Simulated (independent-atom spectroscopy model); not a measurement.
Simulated ion backscattering from a thin film (Rutherford cross sections with L'Ecuyer screening, mean atomic weights, no energy loss or resonances); ideal resolution, and atoms about as light as the ion give no peak. Conditions: 1 MeV ⁴He ions, scattering angle 170°.

**Question.** Every element of the compound shows at least one peak. Which elements are present, and in what ratio?

| energy (keV) | relative intensity |
| --- | --- |
| 717 | 44.3 |
| 748 | 57.3 |
| 809 | 100.0 |

In this model the signal per atom, relative to the largest, is 0.443 for the peak at 717, 0.573 for the peak at 748, 1.00 for the peak at 809.

**Answer.** TiMnAs. Assignments: 717 Ti, 748 Mn, 809 As. Intensity over signal per atom gives Ti 44.3/0.443 ≈ 100, Mn 57.3/0.573 ≈ 100, As 100.0/1.00 ≈ 100, in the ratio 1 : 1 : 1.
